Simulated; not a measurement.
Data:

SrTiO₃:
```cif
data_O12Sr4Ti4
_chemical_formula_sum 'Sr4 Ti4 O12'
_space_group_name_H-M_alt 'I4/mcm'
_space_group_IT_number 140
_space_group_name_Hall '-I 4 2c'
_cell_length_a 5.48783
_cell_length_b 5.48783
_cell_length_c 7.80924
_cell_angle_alpha 90.000
_cell_angle_beta 90.000
_cell_angle_gamma 90.000
loop_
_atom_site_label
_atom_site_type_symbol
_atom_site_symmetry_multiplicity
_atom_site_Wyckoff_symbol
_atom_site_fract_x
_atom_site_fract_y
_atom_site_fract_z
_atom_site_occupancy
Sr1 Sr 4 b 0.00000 0.50000 0.25000 1
Ti1 Ti 4 c 0.00000 0.00000 0.00000 1
O1 O 8 h 0.22536 0.27464 0.00000 1
O2 O 4 a 0.00000 0.00000 0.25000 1
```
(The calculation used a cell of 10 atoms; values per cell refer to that cell.)

This is the PBEsol-relaxed structure.

### Question
All from PBEsol (plane waves, PAW), unless another level is named. Predict the Debye temperature from the elastic constants.

### Answer
643 K.

### Question
What about the highest zone-centre frequency (without LO–TO term)?

### Answer
24.61 THz.

The first step of the workflow began from a Materials Project structure, measured or hypothetical; the Crystallography Open Database files this formula in space group No. 140, but the cells were not matched. It is not the phase usual at ambient conditions (space group No. 221). Symmetry was held in the PBEsol relaxation. At this level the phase is dynamically unstable (imaginary phonons). The run is not spin-polarised.

Potentials: the earlier of the program's two PAW sets. The files were generated under PBE; for other functionals the program regenerates the frozen cores, and for LDA and PBEsol the local potential too.
